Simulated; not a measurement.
How far is this In2Ga3P5 from the hull?

All numbers below come from DFT PBE, scalar-relativistic, plane waves, PAW. All cells share a 420 eV cutoff and Γ-centred k meshes spaced at most about 0.3 Å⁻¹ (about 0.25 or finer for metals, 2π included). No spin polarisation.

Formation energies are uncorrected and refer to the elements' standard structures at the same level. The references include black phosphorus.

Temperature and zero-point effects are left out. The reference form of P is held partly by dispersion forces, which this level lacks.

The competitors are the elements and 7 reference phases of this chemical system (from databases or known types: GaP, In3Ga, InGa, InGa3, InGaP2, InP, InP3), relaxed at the same level; other known phases may be missing.

The candidate was reached from: In and Ga ordered on rock salt sites.

```yaml
crystal:
  lattice:
    - [-1.89078, 1.89078, 13.25551]
    - [1.89078, -1.89078, 13.25551]
    - [1.89078, 1.89078, -13.25551]
  atoms:
    - { symbol: In, position: [0.69867, 0.69867, 0.00000] }
    - { symbol: In, position: [0.30133, 0.30133, 0.00000] }
    - { symbol: Ga, position: [0.90382, 0.90382, 0.00000] }
    - { symbol: Ga, position: [0.50000, 0.50000, 0.00000] }
    - { symbol: Ga, position: [0.09618, 0.09618, 0.00000] }
    - { symbol: P, position: [0.00000, 0.00000, 0.00000] }
    - { symbol: P, position: [0.59233, 0.59233, 0.00000] }
    - { symbol: P, position: [0.19337, 0.19337, 0.00000] }
    - { symbol: P, position: [0.80663, 0.80663, 0.00000] }
    - { symbol: P, position: [0.40767, 0.40767, 0.00000] }
```

Q: Where does it stand against these competitors?

A: Not stable. Its formation energy is 0.013 eV/atom. The lowest competing mixture at this composition is this:

```csv
phase,space group,source,share of atoms,ΔE_f (eV/atom)
GaP,F-43m (No. 216),Materials Project,0.6000,-0.432
InP,F-43m (No. 216),Materials Project,0.4000,-0.245
```

The mixture lies at -0.357 eV/atom, and the candidate lies 0.37 eV/atom above it. The candidate matches no cell in the subsets of the Crystallography Open Database and the Materials Project at hand. A phase this far over the hull is unlikely to be made.
